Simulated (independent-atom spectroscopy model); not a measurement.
# Microprobe k-ratios of YbInAu

Material: YbInAu, density 11.641 g/cm³ (from a cell in the Crystallography Open Database). k-ratios are calculated against notional pure-element standards by Monte Carlo with 8000 tracks; absorption is included, secondary fluorescence is not, and H to Be give no line.

Beam 20 keV at normal incidence, take-off angle 40°.

| line | mass share (%) | k-ratio | k / mass fraction | escaping fraction | mean depth (nm) |
| --- | --- | --- | --- | --- | --- |
| Yb Lα | 35.7 | 0.344 | 0.96 | 0.92 | 190 |
| In Lα | 23.7 | 0.186 | 0.79 | 0.62 | 240 |
| Au Mα | 40.7 | 0.289 | 0.71 | 0.49 | 250 |

Run: 0.69 s of CPU time on 1 thread of Intel(R) Xeon(R) Processor @ 2.60GHz (shared host), peak memory 0.87 GiB. The time includes the standards where they had not yet been cached.
